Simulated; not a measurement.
Problem. Each is relaxed and computed with PBE in a plane-wave PAW code. Which is the only one with a gap?
(A) Bi2Te3, R-3m (Bi on 6c, Te on 6c, Te on 3a)
(B) Ba2BiSb2, Immm (Bi on 2a, Ba on 4j, Sb on 4h)
(C) FeGe2, R-3m (Fe on 3a, Ge on 6c)
(D) BiB, P-6m2 (B on 1a, Bi on 1f)

Solution. A, Bi2Te3, R-3m (Bi on 6c, Te on 6c, Te on 3a). Bi2Te3: gap 0.50 eV (direct); BiB: metal; Ba2BiSb2: metal; FeGe2: metal. Spin orders computed, not proven ground states: FeGe2, R-3m (Fe on 3a, Ge on 6c) antiferromagnetic. Constructed cells (a structure type filled with these elements, in neither database checked): BiB, P-6m2 (B on 1a, Bi on 1f); FeGe2, R-3m (Fe on 3a, Ge on 6c). Standing as an ambient phase not checked: Ba2BiSb2, Immm (Bi on 2a, Ba on 4j, Sb on 4h). Weakly bound layers, chains or molecules computed without a dispersion correction, so cells and soft constants are ill determined: Bi2Te3, R-3m (Bi on 6c, Te on 6c, Te on 3a). All cells were relaxed under the symmetry of their starts (and spin orders); stability against distortions was not tested throughout. Spin–orbit coupling is left out wherever it is not named.

Potentials: the later of the program's two PAW sets.
